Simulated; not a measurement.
Clean, relaxed (010) surface of TiGe₂, space group Fddd (No. 70) (top face towards +c; atoms held fixed, by place in the list: 1, 2, 3, 4, 5, 6):

```yaml
crystal:
  lattice:
    - [4.98596, 0.00000, 0.00000]
    - [-2.49298, 4.25496, 0.00000]
    - [0.00000, 0.00000, 25.73710]
  atoms:
    - { symbol: Ti, position: [0.00000, 0.50000, 0.33026] }
    - { symbol: Ge, position: [0.66813, 0.83626, 0.33026] }
    - { symbol: Ge, position: [0.33187, 0.16374, 0.33026] }
    - { symbol: Ti, position: [0.50000, 0.00000, 0.41513] }
    - { symbol: Ge, position: [0.83187, 0.66374, 0.41513] }
    - { symbol: Ge, position: [0.16813, 0.33626, 0.41513] }
    - { symbol: Ti, position: [0.50000, 0.50000, 0.50082] }
    - { symbol: Ge, position: [0.16851, 0.83260, 0.50094] }
    - { symbol: Ge, position: [0.83149, 0.16740, 0.50094] }
    - { symbol: Ti, position: [0.00000, 0.00000, 0.58482] }
    - { symbol: Ge, position: [0.34323, 0.66961, 0.58773] }
    - { symbol: Ge, position: [0.65677, 0.33039, 0.58773] }
    - { symbol: Ti, position: [0.00000, 0.50000, 0.66925] }
    - { symbol: Ge, position: [0.68172, 0.83453, 0.67625] }
    - { symbol: Ge, position: [0.31828, 0.16547, 0.67625] }
```

Method: DFT PBE+D3(BJ), scalar-relativistic, plane waves, PAW. Cutoff 420 eV; k points 7×7×1 on the computed 15-atom cell (Γ-centred); Gaussian smearing, width 0.10 eV; no spin polarisation. A dipole correction removes the field between periodic images along c.

ZnCH3 is adsorbed on the top face, one adsorbate per 21.2 Å², and relaxed from 2 starting sites (fractions of a and b). E_ads counts from the clean slab and the free adsorbate (spin-polarised where it has unpaired electrons); negative means bound. Heights count from the highest slab atom after relaxation. Δφ is the top face's. Δp counts per cell along +c. Bonded neighbours lie within 1.25 times the sum of covalent radii (1.35 for H) and, on that scale, within 12 % of the closest. With the adsorbate the cell is lengthened along c to keep the vacuum.

| start | ends at | E_ads (eV) | height (Å) | shortest contact | Δφ (eV) | Δp (e·Å) | whole? |
| --- | --- | --- | --- | --- | --- | --- | --- |
| top (Ge) at (0.68, 0.83) | (0.00, 0.90), 3 bonded neighbours (Ge and Ti) | -2.38 | 2.09 | Zn–Ge 2.55 Å | +0.48 | -0.058 | yes |
| hollow (Ti-Ge-Ge) at (0.33, 0.83) | (0.48, 0.97), 3 bonded neighbours (Ge and Ti) | -2.37 | 1.83 | Zn–Ge 2.47 Å | +0.56 | -0.066 | yes |

Among the sites tried, the lowest end comes from the top (Ge) at (0.68, 0.83) start; the hollow (Ti-Ge-Ge) at (0.33, 0.83) start ended within 0.02 eV of it, though not always at the same place; other sites may lie lower.

Each end is the local minimum or symmetric point that its start leads to.

Wall time of the runs, where recorded: PBE+D3(BJ) cell relaxation (6 atoms), 3.1 min on 2 threads; PBE+D3(BJ) relaxation (4 runs, 5 to 20 atoms), 79 s to 32 min each on 1 to 4 threads. They ran on Arm Neoverse V2 or Intel Xeon Platinum 8259CL (Skylake/Cascade Lake), where recorded. Launch command of the longest: `dft run input.yaml --threads 4 --pin off --max-ram 10240MiB --backend cpu --events-out ev --progress --plain --runs-dir out`. The times give a sense of scale, and aren't a controlled comparison. Some hosts were shared with other jobs. The program was a development build.
